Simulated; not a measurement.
Given:

SrTiO₃:
```cif
data_O3SrTi
_chemical_formula_sum 'Sr1 Ti1 O3'
_space_group_name_H-M_alt 'Pm-3m'
_space_group_IT_number 221
_space_group_name_Hall '-P 4 2 3'
_cell_length_a 3.89444
_cell_length_b 3.89444
_cell_length_c 3.89444
_cell_angle_alpha 90.000
_cell_angle_beta 90.000
_cell_angle_gamma 90.000
loop_
_atom_site_label
_atom_site_type_symbol
_atom_site_symmetry_multiplicity
_atom_site_Wyckoff_symbol
_atom_site_fract_x
_atom_site_fract_y
_atom_site_fract_z
_atom_site_occupancy
Sr1 Sr 1 a 0.00000 0.00000 0.00000 1
Ti1 Ti 1 b 0.50000 0.50000 0.50000 1
O1 O 3 c 0.00000 0.50000 0.50000 1
```

This is the HSE06-relaxed structure.

**Question.** All from the unnamed program at the HSE06 level (PAW), unless another level is named. Give the band gap.

**Answer.** 3.36 eV (indirect).

**Question.** Predict the conduction-band minimum.

**Answer.** at Γ.

**Question.** What about the valence-band maximum?

**Answer.** at R.

The HSE06 relaxation kept the symmetry of its start. The run is not spin-polarised. The hybrid was solved on a coarse mesh, the path and, where they were found, the r²SCAN edge points; its band edges are the extreme levels among these. Scalar-relativistic: spin–orbit coupling is off unless named, which matters more the heavier the elements.

Potentials: the later of the program's two PAW sets.
